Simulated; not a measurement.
TiO (rock salt, space group No. 225), LDA (plane waves, PAW), all energies at zero smearing, with the estimated change up to a 700 eV cutoff added, with one set of potentials and settings (totals compare only within such a set). Cell of 2 atoms (1 Ti, 1 O): -3008.178 eV.

```json
[
 {"element": "Ti", "reference phase": "P6/mmm, 3 atoms in the cell", "E (eV/atom)": "-2450.3259"},
 {"element": "O", "reference phase": "C2/m, 4 atoms in the cell, spin-polarised", "E (eV/atom)": "-552.6518"}
]
```

Formation energy per atom, worked out: (-3008.178 − 1×(-2450.3259) − 1×(-552.6518))/2 = -2.600 eV/atom (-251 kJ per mol of atoms), at 0 K, without zero-point energy or fitted corrections.

Space group Fm-3m (rock salt). The workflow started from an entry of the Crystallography Open Database (COD), which files this formula under 2 space groups. Its standing as an ambient phase is unchecked. The cell was relaxed with LDA under the symmetry of its start; of distortions, only those at the zone centre were tested. The run is not spin-polarised. The references are the lowest solids computed at this level, not always the standard phases (solids in place of the gases).

Potentials: the later of the program's two PAW sets.
